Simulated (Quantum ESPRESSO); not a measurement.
Simulation results for Si₄Ge₂BN (made-up cell)

Calculation on a made-up crystal cell, not a measurement: periodic Kohn-Sham density functional theory in plane waves with PseudoDojo standard norm-conserving scalar-relativistic pseudopotentials, each functional with its own files (v0.5 for PBE, v0.4.1 for LDA and PBEsol), no spin polarisation, no spin-orbit coupling, atoms not relaxed, stress positive in tension, energies less a fixed whole-eV offset for each atom's element; levels are Kohn-Sham levels at fractions of this cell's reciprocal vectors, counted from the reference band (half the neutral cell's valence electrons, rounded up) at Gamma; error bars cover cutoff and k-mesh only, not smearing or the files; added strain carries the atoms with the cell, and shear is the tensor component; each bar is the largest change over components, and at least 0.002 eV, 0.002 eV per angstrom or 0.02 GPa; energies are for the whole cell, and the offsets were chosen from early runs and are not element reference energies. Program: Quantum ESPRESSO 7.5.

### Si₄Ge₂BN (made-up cell)

Unstrained structure:
```xyz
8
Lattice="5.6976 0.0000 0.0000 0.0000 5.6976 0.0000 0.0000 0.0000 5.6976" Properties=species:S:1:pos:R:3 Si4Ge2BN
B     -0.0620    -0.0567     0.1057
Si    -0.0402     2.8118     2.8452
Si     2.7407    -0.0887     2.8672
Ge     2.7997     2.8756    -0.0392
N      1.4087     1.3146     1.4970
Si     1.4035     4.4508     4.1218
Ge     4.2080     1.3901     4.3831
Si     4.4371     4.2298     1.5809
```

It was run with lattice type zincblende/diamond, functional pbe, cutoff 1143 eV, fermi dirac smearing 0.1 eV, scf tolerance 1e-07 eV, electrons removed 0, added strain kind shear xy, added strain 0.0205, k mesh 6 x 6 x 6, shifted by half a step and structure shown before the added strain of 0.0205.

Results for Si₄Ge₂BN (made-up cell): free energy less offsets 5.415 eV; smearing term minus ts -0.06659 eV; scf iterations 12; pressure -12.06 GPa; stress xx 12 GPa; stress yy 11.81 GPa; stress zz 12.37 GPa; stress yz 0.2619 GPa; stress xz 0.4865 GPa; stress xy 0.7161 GPa; error bar energy 0.002 eV; error bar stress 0.02 GPa; error bar force 0.01001 eV/Å; error bars from tighter rerun of a related cell.

Atoms:
```tsv
atoms element	atom site	atom energy offset (eV)
B	1	-79
Si	2	-115
Si	3	-115
Ge	4	-2430
N	5	-283
Si	6	-115
Ge	7	-2430
Si	8	-115
```

Forces:
```tsv
site	x (eV/Å)	y (eV/Å)	z (eV/Å)
1	-0.0819	-0.2918	-0.4511
2	2.032	-1.673	0.6516
3	0.9783	2.41	-2.016
4	-0.6081	0.6448	1.437
5	-0.1682	0.01993	0.5337
6	-2.492	-1.359	2.509
7	1.369	-1.587	-0.1825
8	-1.03	1.837	-2.482
```
